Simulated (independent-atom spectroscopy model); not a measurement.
KB₆H₆: electron backscattering and penetration

Material: KB₆H₆, density 1.249 g/cm³ (from a DFT-relaxed cell). Monte Carlo simulation with 6000 electron tracks, free-atom Dirac elastic cross sections and the Joy-Luo stopping power; no straggling, secondaries or channelling.

Beam tilt 45° from the normal.

| beam (keV) | backscatter coefficient | mean exit energy / beam energy | depth holding 99 % of tracks (nm) | median deposition depth (nm) | radius holding 90 % of exits (nm) |
| --- | --- | --- | --- | --- | --- |
| 7 | 0.19 | 0.61 | 980 | 320 | 730 |
| 10 | 0.18 | 0.62 | 1800 | 610 | 1400 |
| 30 | 0.18 | 0.60 | 12000 | 4200 | 9700 |

Run: 1.3 s of CPU time on 1 thread of Intel(R) Xeon(R) Processor @ 2.60GHz (shared host), peak memory 0.87 GiB.
